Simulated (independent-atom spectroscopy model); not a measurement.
Line intensities are computed for a thin foil, without absorption or detector efficiency. Only a fixed set of main lines is modelled (Kα, Kβ; from Sc Lℓ, Lη, Lα, Lβ1-4,6,15, Lγ1-3; from Gd Mα and Mβ, which are rough), and Siegbahn partners within 80 eV are merged at their weighted mean. Lines under 0.5 % are left out. Conditions: 120 keV beam, spectrum up to 40 keV.

Task: Which composition gives this spectrum?

```
energy (keV)  relative intensity
       1.522               100.0
       1.570                25.8
       1.740                51.5
       1.836                 1.4
       6.545                 2.4
       7.411                54.9
       7.580                0.61
       8.313                 4.4
       8.402                22.8
       8.456                0.57
       8.537                 5.9
       8.757                 9.4
       9.780                 4.1
      10.121                 2.5
```

In this model the signal per atom, relative to the largest, is 1.00 for the peak at 1.522, 0.515 for the peak at 1.740.

A. Yb₈Si₁₁
B. YbSi
C. YbSi₃
D. Yb₃Si₅

Result: B. Assignments: 1.522 Yb Mα1,2, 1.570 Yb Mβ, 1.740 Si Kα1,2, 1.836 Si Kβ1,3, 6.545 Yb Lℓ, 7.411 Yb Lα1,2, 7.580 Yb Lη, 8.313 Yb Lβ4, 8.402 Yb Lβ1, 8.456 Yb Lβ6, 8.537 Yb Lβ3, 8.757 Yb Lβ2,15, 9.780 Yb Lγ1, 10.121 Yb Lγ2,3. Intensity over signal per atom gives Yb 100.0/1.00 ≈ 100, Si 51.5/0.515 ≈ 100, in the ratio 1 : 1.
